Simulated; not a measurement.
Input, command and steps of a relaxation.

```yaml
crystal:
  lattice:
    - [4.1309550165, 0.0, 0.0]
    - [-2.0654775083, 3.5775119862, 0.0]
    - [0.0, 0.0, 4.4603334896]
  atoms:
    - { symbol: Zr, position: [0.3333333333, 0.6666666667, 0.5] }
    - { symbol: Zr, position: [0.6666666667, 0.3333333333, 0.5] }
    - { symbol: Sn, position: [0.0, 0.0, 0.0] }
basis:
  ecutwfc: 420
kpoints:
  mp_grid: { grid: [6, 6, 4] }
hamiltonian:
  xc: pbe
scf:
  occupations: { method: gaussian, width: 0.1 }
  lower_state_search: "off"
output:
  forces: true
  stress: true
  eigenvalues: true
relax:
  adjacent_minimum: "off"
  f_tol: 0.04
  max_steps: 70
  cell: { stress_tol: 0.4 }
```

```bash
dft run input.yaml --threads 1 --pin off --max-ram 2560MiB --backend cpu --events-out ev --progress --plain --runs-dir out
```

Computed with DFT PBE, scalar-relativistic, plane waves, PAW.

Of 12 frames 9 are shown, positions in Å and forces in eV/Å; the SCF threshold varies from step to step. Steps run on the plane waves of an earlier cell, with a Pulay correction in the pressure. The basis is chosen afresh for the last frame, the zero of the energies, and at times for earlier ones too; energy and pressure step there, also at an unchanged geometry. Here that happened at step 10 (-11 meV/atom, 0.7 GPa); the frames before carry an error of that size.

```xyz
3
Lattice="4.1310 0.0000 0.0000 -2.0655 3.5775 0.0000 0.0000 0.0000 4.4603" Properties=species:S:1:pos:R:3:forces:R:3 pbc="T T T" step=1 free_energy_over_end_meV_per_atom=1218.00 pressure_GPa=14.81
Zr    0.0000    2.3850    2.2302    0.0000    0.0000    0.0000
Zr    2.0655    1.1925    2.2302    0.0000    0.0000    0.0000
Sn    0.0000    0.0000    0.0000    0.0000    0.0000    0.0000
3
Lattice="4.3323 0.0000 0.0000 -2.1661 3.7519 0.0000 0.0000 0.0000 4.3113" Properties=species:S:1:pos:R:3:forces:R:3 pbc="T T T" step=2 free_energy_over_end_meV_per_atom=861.27 pressure_GPa=5.47
Zr    0.0000    2.5012    2.1557    0.0000    0.0000    0.0000
Zr    2.1661    1.2506    2.1557    0.0000    0.0000    0.0000
Sn    0.0000    0.0000    0.0000    0.0000    0.0000    0.0000
3
Lattice="4.4636 0.0000 0.0000 -2.2318 3.8656 0.0000 0.0000 0.0000 4.0935" Properties=species:S:1:pos:R:3:forces:R:3 pbc="T T T" step=3 free_energy_over_end_meV_per_atom=622.00 pressure_GPa=3.02
Zr    0.0000    2.5771    2.0467    0.0000    0.0000    0.0000
Zr    2.2318    1.2885    2.0467    0.0000    0.0000    0.0000
Sn    0.0000    0.0000    0.0000    0.0000    0.0000    0.0000
3
Lattice="4.6610 0.0000 0.0000 -2.3305 4.0365 0.0000 0.0000 0.0000 3.6615" Properties=species:S:1:pos:R:3:forces:R:3 pbc="T T T" step=5 free_energy_over_end_meV_per_atom=272.42 pressure_GPa=0.91
Zr    0.0000    2.6910    1.8308    0.0000    0.0000    0.0000
Zr    2.3305    1.3455    1.8308    0.0000    0.0000    0.0000
Sn    0.0000    0.0000    0.0000    0.0000    0.0000    0.0000
3
Lattice="4.7437 0.0000 0.0000 -2.3718 4.1082 0.0000 0.0000 0.0000 3.4441" Properties=species:S:1:pos:R:3:forces:R:3 pbc="T T T" step=6 free_energy_over_end_meV_per_atom=149.38 pressure_GPa=1.20
Zr    0.0000    2.7388    1.7220    0.0000    0.0000    0.0000
Zr    2.3718    1.3694    1.7220    0.0000    0.0000    0.0000
Sn    0.0000    0.0000    0.0000    0.0000    0.0000    0.0000
3
Lattice="4.8325 0.0000 0.0000 -2.4163 4.1851 0.0000 0.0000 0.0000 3.2266" Properties=species:S:1:pos:R:3:forces:R:3 pbc="T T T" step=7 free_energy_over_end_meV_per_atom=47.77 pressure_GPa=2.21
Zr    0.0000    2.7901    1.6133    0.0000    0.0000    0.0000
Zr    2.4163    1.3950    1.6133    0.0000    0.0000    0.0000
Sn    0.0000    0.0000    0.0000    0.0000    0.0000    0.0000
3
Lattice="4.9853 0.0000 0.0000 -2.4927 4.3174 0.0000 0.0000 0.0000 3.0093" Properties=species:S:1:pos:R:3:forces:R:3 pbc="T T T" step=8 free_energy_over_end_meV_per_atom=19.15 pressure_GPa=1.85
Zr    0.0000    2.8783    1.5046    0.0000    0.0000    0.0000
Zr    2.4927    1.4391    1.5046    0.0000    0.0000    0.0000
Sn    0.0000    0.0000    0.0000    0.0000    0.0000    0.0000
3
Lattice="4.9714 0.0000 0.0000 -2.4857 4.3053 0.0000 0.0000 0.0000 3.0784" Properties=species:S:1:pos:R:3:forces:R:3 pbc="T T T" step=10 free_energy_over_end_meV_per_atom=0.79 pressure_GPa=0.89
Zr    0.0000    2.8702    1.5392    0.0000    0.0000    0.0000
Zr    2.4857    1.4351    1.5392    0.0000    0.0000    0.0000
Sn    0.0000    0.0000    0.0000    0.0000    0.0000    0.0000
3
Lattice="4.9969 0.0000 0.0000 -2.4984 4.3274 0.0000 0.0000 0.0000 3.0770" Properties=species:S:1:pos:R:3:forces:R:3 pbc="T T T" step=12 free_energy_over_end_meV_per_atom=0.00 pressure_GPa=-0.04
Zr    0.0000    2.8849    1.5385    0.0000    0.0000    0.0000
Zr    2.4984    1.4425    1.5385    0.0000    0.0000    0.0000
Sn    0.0000    0.0000    0.0000    0.0000    0.0000    0.0000
```

The start puts this composition into another compound's structure type, which needn't suit it. At the end the space group is P6/mmm (tolerance 0.05 Å).

The run took 45 s on 1 thread of Intel(R) Xeon(R) Platinum 8259CL CPU @ 2.50GHz (Skylake/Cascade Lake), with other jobs on the host, peak memory 0.42 GiB.

The k mesh is coarse.